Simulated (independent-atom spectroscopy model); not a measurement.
## Photoelectron survey of CaCu₂S₂

Material: CaCu₂S₂, density 4.38 g/cm³ (from a cell in the Crystallography Open Database). Simulated survey. Each area is atoms × Dirac-Hartree-Slater cross section × dipole angular factor (unpolarised light) × TPP-2M mean free path, with flat transmission and tabulated elemental binding energies, so there are no chemical shifts. The TPP-2M gap parameter is set to 0, which shortens the paths if the solid is an insulator. Listed are full shells bound by more than 14 eV, with kinetic energy above 150 eV and area above 1 % of the strongest (a doublet is listed only if both partners pass the cuts on binding and kinetic energy, and then whole if its stronger partner passes 1 %); Auger lines and the 2s levels of N, O and F are left out, and shallow levels are bands in real solids.

Conditions: photon energy 1486.7 eV, 54.7° between source and analyser.

```
binding energy (eV)  assignment  relative intensity
               25.4       Ca 3p                 3.1
               44.3       Ca 3s                 2.2
               75.1    Cu 3p3/2                19.8
               77.3    Cu 3p1/2                10.3
              122.5       Cu 3s                11.3
              162.5     S 2p3/2                12.7
              163.6     S 2p1/2                 6.5
              230.9        S 2s                16.0
              346.2    Ca 2p3/2                16.9
              349.7    Ca 2p1/2                 8.7
              438.4       Ca 2s                12.6
              932.7    Cu 2p3/2               100.0
              952.3    Cu 2p1/2                50.3
             1096.7       Cu 2s                26.5
```
